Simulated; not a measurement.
MgTiNO (P4/nmm) was relaxed and computed twice (plane waves, PAW), once with PBE and once with r²SCAN.

```tsv
	run 1	run 2
cell	a = b = 2.993 Å, c = 17.215 Å, α = β = γ = 90.00°	a = 2.977 Å, b = 2.977 Å, c = 17.059 Å, α = 90.00°, β = 90.00°, γ = 90.00°
ΔH_f (eV/atom)	-2.15	-2.40
B₀ by P(V) fit (GPa)	195	216
```

Q: Which run used which functional?

A: Run 1 is PBE, run 2 is r²SCAN.

Typed or built starts, not in the databases checked: MgTiNO, P4/nmm (Pearson symbol tP16). Began spin-polarised and lost the moments: MgTiNO, P4/nmm (Pearson symbol tP16) with PBE; MgTiNO, P4/nmm (Pearson symbol tP16) with r²SCAN. All cells were relaxed under the symmetry of their starts (and spin orders); stability against distortions was not tested throughout.

Potentials: the earlier of the program's two PAW sets.

The program is a plane-wave DFT code.

Formation energies count from the lowest solids of the elements computed at the same level, not from gases.
